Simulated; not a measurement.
A starting guess for InAs:

```
CELL_PARAMETERS angstrom
      0.00000     3.03729     3.03729
      3.03729     0.00000     3.03729
      3.03729     3.03729     0.00000
ATOMIC_POSITIONS crystal
  As 0.75000 0.75000 0.75000
  In 0.00000 0.00000 0.00000
```

**Question.** What pressure does the unnamed program at the r²SCAN level (PAW) find here?

**Answer.** 1.0 GPa.

**Question.** Cell and atoms are relaxed under the start's symmetry. What changes?

**Answer.** The volume grows by 1.7 % and the energy changes by -1 meV/atom; space group F-43m. Structure at the end of this first relaxation, on a coarse k-mesh:
```
CELL_PARAMETERS angstrom
      0.00000     3.05469     3.05469
      3.05469     0.00000     3.05469
      3.05469     3.05469     0.00000
ATOMIC_POSITIONS crystal
  As 0.75000 0.75000 0.75000
  In 0.00000 0.00000 0.00000
```

The r²SCAN relaxation kept the symmetry of its start.

Potentials: the later of the program's two PAW sets.
